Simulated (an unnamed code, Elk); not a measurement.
## Core-level binding energy of Pt in elemental Pt

```
CELL_PARAMETERS angstrom
3.97155 0.00000 0.00000
0.00000 3.97155 0.00000
0.00000 0.00000 3.97155
ATOMIC_POSITIONS crystal
Pt 0.00000 0.00000 0.00000
Pt 0.50000 0.50000 0.00000
Pt 0.50000 0.00000 0.50000
Pt 0.00000 0.50000 0.50000
```

The cell is held at a set volume and isn't relaxed, so it needn't be at zero pressure.

Computed with Elk 11.2.3 (with local patches); functional PBEsol, scalar-relativistic. Settings: a Γ-centred 7×7×7 k mesh, Fermi–Dirac smearing of 0.082 eV, R·Kmax = 7, lmax = 8, sphere radii Pt 2.52 bohr, no spin polarisation. Methods: all-electron APW+lo with Dirac cores.

Spin–orbit coupling is left out of the bands (the Dirac cores keep it), which matters for the heavy atoms. Elk's basis wasn't converged run by run.

Part or all of an electron is taken from a core state of atom 1 (Pt) and put into the lowest empty bands, so the cell stays neutral. The hole repeats at 4.0 Å and is shared by both spins, which makes its energy higher than that of a spin-polarised hole, most of all for deep s shells.

PAW puts the pressure of this cell at -10.27 GPa.

| hole | ground-state level below the Fermi level (eV) | ΔE per electron (eV) | level below the new Fermi level (eV) | valence charge drawn into the sphere (e) |
| --- | --- | --- | --- | --- |
| 0.50 in 2p3/2 | 11440.27 | 11495.54 | 11552.44 | 0.557 |
| 1.00 in 2p3/2 | 11440.27 | 11551.79 | 11665.51 | ? |

Fill in "valence charge drawn into the sphere (e)" for the row "1.00 in 2p3/2".

1.067.

Which two entries should agree by Slater's transition-state argument, and do they?

The level at half a hole and the energy of the whole hole: 11552.44 against 11551.79 eV, a difference of 0.65 eV. The whole hole costs 111.5 eV more than the depth of the ground-state level.

What does the unnamed code give on PAW files with a hole dataset, in the same cell and mesh (cutoff 420 eV, files made under PBE, valence with spin)?

4f 71.79 eV, 4d 308.52 eV, 3d 2140.21 eV, 2p 12128.64 eV. For p, d and f shells these are weighted means of the spin–orbit lines, which lie above the line of higher j. The two programs treat the hole's spin and the core's relativity in different ways, so their absolute values needn't agree.

Replace the atom by Au (the equivalent core). How alike is the screening?

The sphere gains 1.069 e over the ground state, against 1.067 e of valence charge with the whole hole.

The d density of states in the atom's sphere (states/eV, from each run's Fermi level), which dipole absorption from the hole's shell reaches:

```tsv
E (eV)	ground state	whole hole	Z+1
-1.0	1.106	0.746	0.760
-0.5	1.385	1.033	1.070
0.0	1.454	0.365	0.389
0.5	0.533	0.212	0.220
1.0	0.235	0.228	0.235
1.5	0.228	0.084	0.083
2.0	0.120	0.030	0.031
2.5	0.138	0.058	0.060
3.0	0.159	0.073	0.075
3.5	0.121	0.062	0.063
4.0	0.096	0.057	0.058
4.5	0.090	0.058	0.058
5.0	0.072	0.046	0.049
5.5	0.069	0.052	0.052
6.0	0.084	0.064	0.063
6.5	0.081	0.065	0.068
7.0	0.084	0.067	0.068
7.5	0.080	0.060	0.060
8.0	0.067	0.054	0.054
8.5	0.057	0.053	0.052
9.0	0.054	0.050	0.050
9.5	0.072	0.059	0.062
```

Wall time of the runs with 4 atoms in the input: unnamed code (2 runs), 13 to 32 s each. They ran on one thread of Arm Neoverse V2. Each time covers all that its run computed. The hosts were shared, so the times are rough. The unnamed code was a development build.
